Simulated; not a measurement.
HfGeO3:
```
HfGeO3
1.0
    4.01590     0.00000     0.00000
    0.00000     4.01590     0.00000
    0.00000     0.00000     4.25186
Hf Ge O
1 1 3
Direct
  0.50000   0.50000   0.56782
  0.00000   0.00000   0.19397
  0.00000   0.50000   0.45562
  0.50000   0.00000   0.45562
  0.50000   0.50000   0.01716
```

This is the r²SCAN-relaxed structure.

Task: All from the unnamed program at the r²SCAN level (PAW), unless another level is named. Give the band gap.

Result: 1.66 eV (indirect).

Task: And the formation energy from the elements (no fitted shifts)?

Result: -2.39 eV/atom.

Task: Predict the smallest direct gap on the standard path.

Result: 2.70 eV.

Task: And the valence-band maximum?

Result: at X.

Task: Predict the conduction-band minimum.

Result: at Z.

Space group P4mm. The start of the workflow was typed in or built on a structure type; neither database checked (COD, Materials Project) lists it. Its standing as an ambient phase is unchecked. Symmetry was held in the r²SCAN relaxation; its stability against distortions is not shown here. The run is not spin-polarised. The references are the lowest solids computed at this level, not always the standard phases (solids in place of the gases). Scalar-relativistic: spin–orbit coupling is off unless named, which matters more the heavier the elements.

Potentials: the earlier of the program's two PAW sets. The files were generated under PBE; for other functionals the program regenerates the frozen cores, and for LDA and PBEsol the local potential too.
